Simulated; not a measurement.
Is this Y₂HfF stable against decomposition?

These are results of DFT PBE, scalar-relativistic, plane waves, PAW, not measurements. Settings: cutoff 420 eV, Γ-centred meshes spaced at most about 0.3 Å⁻¹, and about 0.25 Å⁻¹ or finer for metals (2π included), Gaussian smearing. No spin polarisation.

The zero of energy is the elements' standard structures at the same level (F₂ as a molecule); no fitted shifts are applied.

These are static total energies at zero pressure. Spin–orbit coupling, which can matter for Hf, is left out. In Y2HfF P4/mmm an odd number of electrons in the primitive cell allows no gap without spin; a larger cell or a magnetic state could open one. A magnetic state wasn't ruled out in cells without spin, among them Y2HfF P4/mmm.

The competitors are the elements and 2 reference phases of this chemical system (from databases or known types: HfF4, YF3), relaxed at the same level; other known phases may be missing.

The candidate was reached from: random cell.

```cif
data_structure
_symmetry_space_group_name_H-M 'P 1'
_symmetry_Int_Tables_number 1
_cell_length_a 3.4724
_cell_length_b 3.4724
_cell_length_c 8.8258
_cell_angle_alpha 90.000
_cell_angle_beta 90.000
_cell_angle_gamma 90.000
_cell_volume 106.42
loop_
_atom_site_label
_atom_site_type_symbol
_atom_site_fract_x
_atom_site_fract_y
_atom_site_fract_z
_atom_site_occupancy
Y1 Y 0.50000 0.50000 0.25107 1
Y2 Y 0.50000 0.50000 0.74893 1
Hf1 Hf 0.00000 0.00000 0.00000 1
F1 F 0.50000 0.50000 0.50000 1
```

The lowest competing mixture at this composition:

| phase | space group | source | share of atoms | ΔE_f (eV/atom) |
| --- | --- | --- | --- | --- |
| Y | - | element | 0.4167 | 0.000 |
| Hf | - | element | 0.2500 | -0.0012 |
| YF3 | Pnma (No. 62) | COD | 0.3333 | -4.114 |

The lowest database cell of Hf (-0.0012) lies slightly below the reference, hence the non-zero entry.

Task: What are the hull's energy here, the candidate's formation energy and its margin?

Result: The hull lies at -1.371 eV/atom, the weighted sum of the last column. The candidate has -1.101 eV/atom, which is 0.27 eV/atom above it. The candidate matches no cell in the subsets of the Crystallography Open Database and the Materials Project at hand. The margin is far too high for a likely synthesis.
